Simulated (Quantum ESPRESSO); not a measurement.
Field gradients of CaTiO3 from PBE PAW (JTH datasets; density from pw.x of a modified build of Quantum ESPRESSO, gradients reconstructed from it by a script). The input of pw.x:

```
&CONTROL
  calculation = 'scf'
  prefix = 'x'
  pseudo_dir = './pseudo'
  outdir = './out'
  tprnfor = .true.
/
&SYSTEM
  ibrav = 0
  nat = 5
  ntyp = 3
  ecutwfc = 45
  ecutrho = 180
  occupations = 'fixed'
  nbnd = 24
/
&ELECTRONS
  conv_thr = 1e-11
/
ATOMIC_SPECIES
Ca 40.078 Ca.GGA_PBE-JTH.UPF
Ti 47.867 Ti.GGA_PBE-JTH.UPF
O 15.999 O.GGA_PBE-JTH.UPF
CELL_PARAMETERS angstrom
    3.889470000000     0.000000000000     0.000000000000
    0.000000000000     3.889470000000     0.000000000000
    0.000000000000     0.000000000000     3.889470000000
ATOMIC_POSITIONS crystal
Ca     0.500000000000     0.500000000000     0.500000000000
Ti     0.000000000000     0.000000000000     0.000000000000
O      0.000000000000     0.500000000000     0.000000000000
O      0.500000000000     0.000000000000     0.000000000000
O      0.000000000000     0.000000000000     0.500000000000
K_POINTS automatic
6 6 6 0 0 0
```
Geometry: a computed entry of the Materials Project; it was not checked against measured cells. It is CaTiO3 in Pm-3m; whether this form has been observed was not checked. Stability against distortions was not tested. The run has no spin polarisation.

Vzz is the sum of three terms, each taken along its main axis: the smooth valence density, the ions (nucleus and frozen core) with the augmentation charges of all other spheres, and the all-electron minus smooth density in the atom's own sphere. The split hangs on the datasets.  Cores are frozen. Against all-electron runs on small test molecules, this scheme's |Vzz| missed by −2 to +6 % on O.

| site | smooth valence density | ions and other spheres | own sphere | Vzz (a.u.) |
|---|---|---|---|---|
| O (atoms 3, 4, 5) | -0.410 | 0.437 | … | … |

Problem. Some entries are withheld; supply them.

Solution. 
- O (atoms 3, 4, 5), own sphere: 0.009
- O (atoms 3, 4, 5), Vzz (a.u.): 0.036
